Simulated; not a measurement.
A starting guess for Rh:

```yaml
crystal:
  lattice:
    - [0.00000, 1.90000, 1.90000]
    - [1.90000, 0.00000, 1.90000]
    - [1.90000, 1.90000, 0.00000]
  atoms:
    - { symbol: Rh, position: [0.00000, 0.00000, 0.00000] }
```

Task: What pressure does r²SCAN+D4 in a plane-wave PAW code find here?

Result: -2.7 GPa.

Task: Cell and atoms are relaxed under the start's symmetry. What changes?

Result: The volume shrinks by 0.9 % and the energy changes by -1 meV/atom; space group Fm-3m. Structure at the end of this relaxation, on a 15×15×15 k-mesh:
```yaml
crystal:
  lattice:
    - [0.00000, 1.89415, 1.89415]
    - [1.89415, 0.00000, 1.89415]
    - [1.89415, 1.89415, 0.00000]
  atoms:
    - { symbol: Rh, position: [0.00000, 0.00000, 0.00000] }
```

The cell was relaxed with r²SCAN+D4 under the symmetry of its start. No spin polarisation was allowed. The pairwise dispersion correction was not fitted to metals.

Potentials: the later of the program's two PAW sets.
